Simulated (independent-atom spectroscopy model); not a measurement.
Angle-resolved photoemission from 3.9 nm Sn on GaN

Simulated: angle-resolved photoelectron peak ratio of a uniform film on a substrate, with effective attenuation lengths from TPP-2M inelastic mean free paths (nominal band gaps) corrected for elastic scattering by the single-scattering albedo, Dirac-Hartree-Slater cross sections, magic-angle geometry in the dipole approximation. Angles are from the surface normal. Film Sn (6.51 g/cm³) on GaN (6.15 g/cm³), photon energy 9251.7 eV, peaks Sn 2p3/2 (film) and Ga 2s (substrate).

Attenuation lengths: 8.11 nm for the film peak in the film, 11.7 nm for the substrate peak in the film and 9.61 nm in the substrate.

The ratio is R = R∞·[1 − exp(−d/(L_f cos θ))]/exp(−d/(L_s cos θ)), with L_f and L_s the first two lengths and R∞ = 3.471 the ratio of the bulk signals, which holds the third.

| emission angle (°) | film/substrate ratio |
| --- | --- |
| 0 | 1.85 |
| 10 | 1.88 |
| 20 | 1.98 |
| 30 | 2.18 |
| 40 | 2.50 |
| 45 | 2.75 |
| 50 | 3.08 |
| 55 | 3.53 |
